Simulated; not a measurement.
Values for one crystal, relaxed and computed with DFT-r²SCAN with PAW potentials; other levels are named.

```yaml
volume_per_atom: 16.19 Å³
band_gap: 4.13 eV (indirect)
hole_effective_mass: 0.97, 1.6, 4.5 mₑ (principal values)
valence_band_maximum: off the standard path, at k = (0.177, 0.490, 0.401)
Pressure derivative B′: 4.2
Gap with spin–orbit coupling: 4.11 eV
smallest_direct_gap_on_the_standard_path: 4.24 eV
```

### Question
Which of these materials gives this?
A. TiO2, rutile
B. KZn2BCl2O3, R32 (Pearson symbol hR9)
C. Ba2LaTaO6, C2/m (Pearson symbol mS20)
D. CoO, nearly rock salt

### Answer
C, Ba2LaTaO6, C2/m (Pearson symbol mS20)

The first step of the workflow began from a Materials Project structure, measured or hypothetical; the Crystallography Open Database copy checked does not list it. Its standing as an ambient phase is unchecked. The r²SCAN relaxation kept the symmetry of its start; whether a distortion lowers the energy is not shown. The run is not spin-polarised. Spin–orbit coupling is left out wherever it is not named.

Potentials: the later of the program's two PAW sets.
